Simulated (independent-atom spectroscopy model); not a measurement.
X-ray reflectivity of TiN / InP

Model calculation of the specular X-ray reflectivity by Parratt recursion with Névot-Croce roughness and Henke factors; no beam divergence or background; θ is the grazing angle of incidence, not 2θ. Photon energy 6930.3 eV; layers from the top.

| layer | density (g/cm³) | thickness (nm) | roughness of its top (nm) |
| --- | --- | --- | --- |
| TiN | 4.93 | 6.7 | 0.27 |
| InP | 4.81 | substrate | 0.71 |

```
θ (°)  log₁₀ R
  0.1    -0.02
 0.15    -0.03
  0.2    -0.05
 0.25    -0.07
  0.3    -0.12
 0.35    -0.34
  0.4    -0.80
 0.45    -1.13
  0.5    -1.40
 0.55    -1.64
  0.6    -1.87
 0.65    -2.08
  0.7    -2.27
 0.75    -2.43
  0.8    -2.57
 0.85    -2.69
  0.9    -2.79
 0.95    -2.87
    1    -2.95
 1.05    -3.02
  1.1    -3.10
 1.15    -3.18
  1.2    -3.26
 1.25    -3.35
  1.3    -3.44
 1.35    -3.54
  1.4    -3.62
 1.45    -3.71
  1.5    -3.78
 1.55    -3.85
  1.6    -3.91
 1.65    -3.96
  1.7    -4.01
 1.75    -4.06
  1.8    -4.11
 1.85    -4.16
  1.9    -4.21
 1.95    -4.27
    2    -4.33
 2.05    -4.39
```

The reflectivity stays below one half from 0.35° on. Away from its ends the grid shows no minima deeper than 0.02 in log₁₀ R, and log₁₀ R is -4.4 at 2.05°.
